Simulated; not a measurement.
SCF questions for SnPtF$_{6}$

We look at SnPtF$_{6}$: a thin unrelaxed slab with vacuum, with 8 atoms per cell.

```yaml
crystal:
  lattice:
    - [5.17671, 0.00000, 0.00000]
    - [-2.63606, -4.78214, 0.00000]
    - [0.00000, 0.00000, 16.19967]
  atoms:
    - { symbol: Pt, position: [0.57073, 0.41375, 0.05006] }
    - { symbol: Sn, position: [0.25395, 0.75553, 0.17398] }
    - { symbol: F, position: [0.07145, 0.19577, 0.02320] }
    - { symbol: F, position: [0.05748, 0.97873, 0.19438] }
    - { symbol: F, position: [0.55476, 0.08707, 0.12943] }
    - { symbol: F, position: [0.10809, 0.71072, 0.06151] }
    - { symbol: F, position: [0.41920, 0.56563, 0.16393] }
    - { symbol: F, position: [0.92716, 0.48795, 0.23742] }
```

Numbers behind element symbols give the atom's place in this list.

Theory: DFT, PBE, PAW, plane waves, scalar-relativistic.

```json
{
  "Plane-wave cutoff": "420 eV",
  "k-point mesh": "5×4×1 (Γ-centred)",
  "Occupations": "Fermi–Dirac smearing, 0.05 eV",
  "Spin": "off"
}
```

The starting density is a sum of atomic densities corrected by a trained network, so it is already close to self-consistency.

Default run: converged in 15 iterations, without spin polarisation. The search for lower states is off, and runs that name a mixer don't switch to direct minimisation.

Question: Outcome with dipole correction on?

Answer: Converged in 14 iterations: free energy shifted by +0.3 meV/atom, zero-width estimate shifted by +0.3 meV/atom, forces change by up to 0.066 eV/Å.

Question: Outcome with mesh with a zero?

Answer: Input refused. invalid value for `kpoints.mp_grid.grid`: each dimension must be in 1..=255

Question: What happens with MSR1 mixing, preconditioner none (limit 70 iterations)?

Answer: Converged in 10 iterations: the same free energy.

Question: Rank these settings by the iterations they needed, fewest first.
A. Broyden, β 0.9, history 16, no preconditioner
B. direct minimisation
C. default SCF settings
D. MSR1 mixing, preconditioner none

Answer: B (6), D (10), A (11), C (15).

Launched as:
```sh
dft run input.yaml --threads 2 --pin off --max-ram 5120MiB --backend cpu --events-out ev --progress --plain --runs-dir out
```

Machine: 2 threads of Arm Neoverse V1, on a shared host.

Question: Estimate the wall time and peak memory of the default run on this machine.

Answer: 13 s, 0.63 GiB (15 iterations, 11 k-points after symmetry).
